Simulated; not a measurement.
**How far is this YF2 from the hull?**

Method: DFT PBE, scalar-relativistic, plane waves, PAW. All cells share a 420 eV cutoff and Γ-centred k meshes spaced at most about 0.3 Å⁻¹ (about 0.25 or finer for metals, 2π included). No spin polarisation.

Formation energies are uncorrected and refer to the elements' standard structures at the same level (F₂ as a molecule).

Temperature and zero-point effects are left out. In YF2 p4/mmm an odd number of electrons in the primitive cell allows no gap without spin; a larger cell or a magnetic state could open one. A magnetic state wasn't ruled out in cells without spin, among them YF2 p4/mmm.

The competitors are the elements and 1 reference phase of this chemical system (from databases or known types: YF3), relaxed at the same level; other known phases may be missing.

The candidate was reached from: GeP2 type, changed on relaxing. This is a two-dimensional sheet: the third axis spans vacuum and isn't periodic.

```
Y F
1.0
     4.32679    0.00000    0.00000
     0.00000    4.32679    0.00000
     0.00000    0.00000   29.73357
Y F
1 2
Direct
  0.50000 0.50000 0.28587
  0.00000 0.50000 0.28577
  0.50000 0.00000 0.28597
```

The lowest competing mixture at this composition:

| phase | space group | source | share of atoms | ΔE_f (eV/atom) |
| --- | --- | --- | --- | --- |
| Y | - | element | 0.1111 | 0.000 |
| YF3 | Pnma (No. 62) | Materials Project | 0.8889 | -4.114 |

Task: What are the hull's energy here, the candidate's formation energy and its margin?

Result: The hull lies at -3.657 eV/atom, the weighted sum of the last column. The candidate has -3.180 eV/atom, which is 0.48 eV/atom above it. The rivals are bulk phases, so the margin includes the cost of making a free sheet.
